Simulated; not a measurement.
Eu:
```xyz
1
Lattice="-2.1337 2.1337 2.1337 2.1337 -2.1337 2.1337 2.1337 2.1337 -2.1337" Properties=species:S:1:pos:R:3 pbc="T T T"
Eu     0.0000     0.0000     0.0000
```
Starting moments (μB, in the order of the atoms Eu): 7.2.

Relaxed with the unnamed program at the PBE+D3(BJ) level (PAW). Indices refer to the conventional cell of Im-3m, a = 4.267 Å, b = 4.267 Å, c = 4.267 Å, α = 90.00°, β = 90.00°, γ = 90.00°.

Simulate the powder diffraction pattern (Cu Kα, λ = 1.54184 Å; lines above 1 %) up to 2θ = 90°.

Simulated powder pattern, Cu Kα, λ = 1.54184 Å (kinematic, ideal powder, no thermal factors, no anomalous dispersion; the 30 strongest lines at most, above 1 %, up to 2θ = 90°):

| 2θ (°) | d (Å) | I/Imax (%) | hkl |
|---|---|---|---|
| 29.60 | 3.018 | 100 | (110) |
| 42.36 | 2.134 | 19 | (200) |
| 52.53 | 1.742 | 40 | (211) |
| 61.46 | 1.509 | 13 | (220) |
| 69.68 | 1.349 | 17 | (310) |
| 77.48 | 1.232 | 4.3 | (222) |
| 85.05 | 1.141 | 21 | (321) |

The cell was relaxed with PBE+D3(BJ) under the symmetry of its start. Spin order of the final state: ferromagnetic, chosen from 3 collinear starts compared on coarse meshes (ties went to the first, and starts can fall back to one state), not a proven ground state. Textbook magnetic order: helical. The volume lies over 15 % below that of the usual cell of this phase: another minimum, or an error of the functional. Caveat: open 4f shells can settle in a state that is not the lowest. No Hubbard U is applied. The pairwise dispersion correction was not fitted to metals. Scalar-relativistic: spin–orbit coupling is off unless named, which matters more the heavier the elements.

Potentials: the later of the program's two PAW sets.
